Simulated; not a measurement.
Property card for CdSe

CdSe:
```
CdSe
1.0
    0.00000     2.86865     2.86865
    2.86865     0.00000     2.86865
    2.86865     2.86865     0.00000
Se Cd
1 1
Cartesian
  0.00000   0.00000   0.00000
  2.86865   2.86865   2.86865
```

Space group Fm-3m (No. 225), rock salt; conventional cell a = b = c = 5.7373 Å, α = β = γ = 90.00°.

Method: DFT-PBE with PAW potentials. The cell and atoms are relaxed at this level. Other levels are named where they apply.

### Cell and energy

```json
{
 "volume_per_atom": "23.61 Å³",
 "density": "6.73 g/cm³",
 "Formation energy from the elements (no fitted shifts)": "-0.48 eV/atom"
}
```

### Electronic structure

```json
{
 "electronic_character": "metallic (no gap)",
 "Density of states at the Fermi level": "0.20 states/eV per atom (mean over ±0.08 eV)",
 "Gap with spin–orbit coupling": "none (metallic)",
 "Z2 indices of the occupied bands with spin–orbit coupling": "0;(000)"
}
```

### Mechanics

```json
{
 "Bulk modulus (Birch–Murnaghan fit)": "60.1 GPa",
 "Pressure derivative B′": "4.8",
 "Elastic constants (relaxed ions, GPa)": "C11 = 103, C12 = 38.8, C44 = 25.3",
 "mechanical_stability": "stable (all eigenvalues of C positive)",
 "hill_bulk_and_shear_moduli": "60.1 and 27.8 GPa",
 "Young's modulus": "72.2 GPa",
 "Poisson's ratio": "0.30",
 "debye_temperature_from_the_elastic_constants": "235 K"
}
```

### Phonons

```json
{
  "highest_zone_centre_frequency": "82 cm⁻¹",
  "zone_centre_stability": "no imaginary mode at Γ"
}
```

### Charges

```json
{
 "bader_charges": "Se -0.79, Cd +0.79 e"
}
```

This is a known high-pressure phase of the composition, computed here at zero pressure and temperature. The cell was relaxed with PBE under the symmetry of its start. As this level gives no gap, shear constants depend on the k-mesh and smearing (Fermi–Dirac, 0.1 eV here). As this level gives no gap, phonon frequencies hold no LO–TO term and depend on the k-mesh and smearing (Fermi–Dirac, 0.1 eV here). The references are the lowest solids computed at this level, not always the standard phases. Scalar-relativistic: spin–orbit coupling is off unless named, which matters more the heavier the elements.

Potentials: the later of the program's two PAW sets.
